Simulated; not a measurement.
Input:

Input:
```yaml
crystal:
  lattice:
    - [-1.6263610244, 1.6263610244, 1.6263610244]
    - [1.6263610244, -1.6263610244, 1.6263610244]
    - [1.6263610244, 1.6263610244, -1.6263610244]
  atoms:
    - { symbol: Ta, position: [0.0, 0.0, 0.0] }
kpoints:
  mp_grid: { grid: [18, 18, 18] }
  band_path:
    path:
      - [[0.0, 0.0, 0.0], [0.5, -0.5, 0.5], [0.0, 0.0, 0.5], [0.0, 0.0, 0.0], [0.25, 0.25, 0.25], [0.5, -0.5, 0.5]]  # Γ-H-N-Γ-P-H
      - [[0.25, 0.25, 0.25], [0.0, 0.0, 0.5]]  # P-N
    npoints: 18
basis: { xc_grid: 2 }
hamiltonian:
  xc: lda
  pseudopotentials: { paw: { folder: ./paw }, kind: paw }
scf:
  n_extra_bands: 8
  convergence: { dr2_threshold: 0.0000000001 }
  occupations: { method: gaussian, width: 0.1 }
checkpoint: { write: metal.run }
output:
  forces: true
  stress: true
  eigenvalues: true
  cutoff_correction: 700 eV
  dos:
    e_range: [-15.0, 12.0]
    de: 0.05
    nscf_kmesh: { grid: [27, 27, 27] }
    projected: { site_lists: { cell: [Ta] } }
```

Output (shortened):

```
Pseudopotential: Ta, paw, valence charge 13
Functional definition: SPW92
Crystal: 1 atoms, lattice volume = 17.207 Å³
Basis set: ecut = 420 eV, 321 PW (Γ), exchange–correlation on 40×40×40 points (8 copies of the dense FFT grid, shifted against one another)
Bands: 15, of which v1, the nominal top of the filled ones, is band 7 counted from 1 (6 counted from 0)
Symmetry: 48 space group operations
Space group: Im-3m (ITA 229), of the structure as read, at distance tolerance 2.6e-5 Å
k-points: 195 of 5832
SCF iter   1: F=—  HF=-9683.472076 eV  |F-HF|=—  |Δ(HF+E_count)|=         —  Δρ=3.81e-2  dr2=2.46e-1  ethr=3.10e-3  ⟨swp⟩=5.0  Hψ=13381  notcnv=0  defer=2
preconditioner: auto → none
SCF iter   2: F=—  HF=-9683.370841 eV  |F-HF|=—  |Δ(HF+E_count)|=   1.01e-1  Δρ=1.40e-2  dr2=1.78e-2  ethr=1.90e-3  ⟨swp⟩=2.0  Hψ=5631  notcnv=0  defer=497
SCF iter   3: F=—  HF=-9683.366981 eV  |F-HF|=—  |Δ(HF+E_count)|=   3.86e-3  Δρ=3.79e-3  dr2=7.89e-4  ethr=1.37e-4  ⟨swp⟩=1.8  Hψ=2790  notcnv=0  defer=497
SCF iter   4: F=—  HF=-9683.366985 eV  |F-HF|=—  |Δ(HF+E_count)|=   4.09e-6  Δρ=1.25e-4  dr2=9.49e-7  ethr=6.07e-6  ⟨swp⟩=1.0  Hψ=2428  notcnv=0  defer=497
SCF iter   5: F=—  HF=-9683.366985 eV  |F-HF|=—  |Δ(HF+E_count)|=   1.81e-7  Δρ=2.30e-5  dr2=3.44e-8  ethr=7.30e-9  ⟨swp⟩=2.0  Hψ=3656  notcnv=0  defer=497
SCF iter   6: F=—  HF=-9683.366985 eV  |F-HF|=—  |Δ(HF+E_count)|=   1.52e-8  Δρ=1.61e-6  dr2=2.67e-10  ethr=2.65e-10  ⟨swp⟩=2.1  Hψ=2937  notcnv=0  defer=497
SCF iter   7: F=-9683.366985 eV  HF=-9683.366985 eV  |F-HF|=5.46e-12  |Δ(HF+E_count)|=  1.24e-10  Δρ=8.59e-8  dr2=4.41e-13  ethr=1.00e-12  ⟨swp⟩=8.5  Hψ=11242  notcnv=0
SCF 1 converged in 7 iterations: F = -9683.366985 eV  dr2 = 4.41e-13
NSCF: frozen V_eff on 110 k-points
NSCF: frozen V_eff on 560 k-points
SCF converged after 7 iterations
Free energy (F): -9683.366985 eV
Harris-Foulkes:  -9683.366985 eV  (|F-HF|=5.46e-12)
Internal energy: -9683.361289 eV  (E = F + TS)
E sigma→0 (E₀):  -9683.364137 eV
Entropy (-TS):   -0.005696 eV (-5.696 meV/atom)
Estimated correction to a cutoff of 700 eV: -0.000481 eV
Fermi energy:    19.128861 eV
--- Per-component energies (eV) ---
  E_band       = -96.329817
  E_kinetic    = 395.859309
  E_local      = -526.791092  (includes V_loc(G=0)·N_el)
  E_nonlocal   = -5.837995
  E_hartree    = 191.543157
  E_xc         = -319.279202
  E_vxc        = -235.032627  (∫ρ·V_xc dr)
  E_paw        = -8057.759313  (= ΣΔE_a)
  E_vpaw       = -107.613833  (= ΣTr[D̂ρ^β])
  E_aug_tail   = 0.000100  (compensation charges beyond the density's cutoff)
  E_ewald      = -1361.355251
  E_core_change = 0.258997  (= ΣΔE_core)
  E_smearing   = -0.005696  (= −TS)
  E_closure    =  0.000000  (closes the sum)
  Σ components = -9683.366985   (vs F -9683.366985, Δ=0.00e0)
  [band-id]    e_kinetic+e_local+e_nonlocal+2·e_hartree+e_vxc+e_vpaw+e_augmentation_tail = -96.329822   (vs E_band -96.329817, Δ=-5.20e-6)
--- Forces (eV/Å), atoms counted from 1 ---
  atom   1  Ta     0.00000000     0.00000000     0.00000000
  max |Σ_I F_I| component: 0.0 eV/Å
--- Stress (GPa, compression-positive) ---
       -0.006206       0.000000       0.000000
        0.000000      -0.006206       0.000000
        0.000000       0.000000      -0.006206
  P = ⅓ Tr σ = -0.0062 GPa (-0.062 kbar)
--- Band table (eV; the first three rows and the last of 195) ---
  k-point 0: bands = ["-47.8320", "-13.6795", "-13.6795", "-13.6795", "11.0847", "19.8088", "19.8088", "19.8088", "23.2323", "23.2323", "33.9947", "33.9947", "33.9947", "45.9842", "45.9842"]
  k-point 1: bands = ["-47.8278", "-13.7250", "-13.6933", "-13.6798", "11.2315", "19.7129", "19.7831", "19.9526", "23.0707", "23.2316", "34.1294", "34.2452", "34.3945", "44.4991", "45.3035"]
  k-point 2: bands = ["-47.8155", "-13.8546", "-13.7330", "-13.6806", "11.6555", "19.4493", "19.6735", "20.3795", "22.7361", "23.2382", "34.4758", "34.9716", "35.4203", "42.5580", "43.8089"]
  k-point 194: bands = ["-47.5845", "-14.6324", "-14.6324", "-14.6324", "15.0441", "15.0441", "26.3076", "26.3076", "26.3076", "28.2144", "28.2144", "28.2144", "35.5462", "42.8346", "43.3522"]
```

Cost: around 11 core-seconds (rough) on shared cores.

The cell was relaxed with LDA under the symmetry of its start. No spin polarisation was allowed. Scalar-relativistic: spin–orbit coupling is off unless named, which matters more the heavier the elements.

Potentials: the earlier of the program's two PAW sets. The files were generated under PBE; for other functionals the program regenerates the frozen cores, and for LDA and PBEsol the local potential too.

The program is a plane-wave DFT code.
